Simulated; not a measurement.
Crystals of one structure type (anti-fluorite) and one family of elements, relaxed and computed with plane-wave PAW PBEsol; HSE06 gaps on those cells.

```json
[
 {"crystal": "Cs2Se", "gap (eV)": "1.85", "HSE06 gap (eV)": "2.74"},
 {"crystal": "Na2O", "gap (eV)": "1.97", "HSE06 gap (eV)": "3.44"},
 {"crystal": "K2Se", "gap (eV)": "2.11", "HSE06 gap (eV)": "?"},
 {"crystal": "K2Te", "gap (eV)": "2.16", "HSE06 gap (eV)": "3.02"},
 {"crystal": "K2S", "gap (eV)": "2.35", "HSE06 gap (eV)": "3.39"},
 {"crystal": "Na2S", "gap (eV)": "2.43", "HSE06 gap (eV)": "3.54"},
 {"crystal": "Li2Se", "gap (eV)": "2.82", "HSE06 gap (eV)": "3.80"}
]
```

Q: Fit a straight line to E_g(HSE06) against E_g and predict the withheld value.

A: Least squares on the 6 shown rows: E_g(HSE06) = 0.890 × E_g + (1.307), with a scatter of 0.20. For K2Se this gives 3.18. The run itself gave 3.08, a miss of 0.10.

Standing as an ambient phase not checked: Cs2Se, anti-fluorite; K2Se, anti-fluorite; K2Te, anti-fluorite. All cells were relaxed under the symmetry of their starts (and spin orders); stability against distortions was not tested throughout. Scalar-relativistic: spin–orbit coupling is off unless named, which matters more the heavier the elements.

Potentials: the later of the program's two PAW sets.
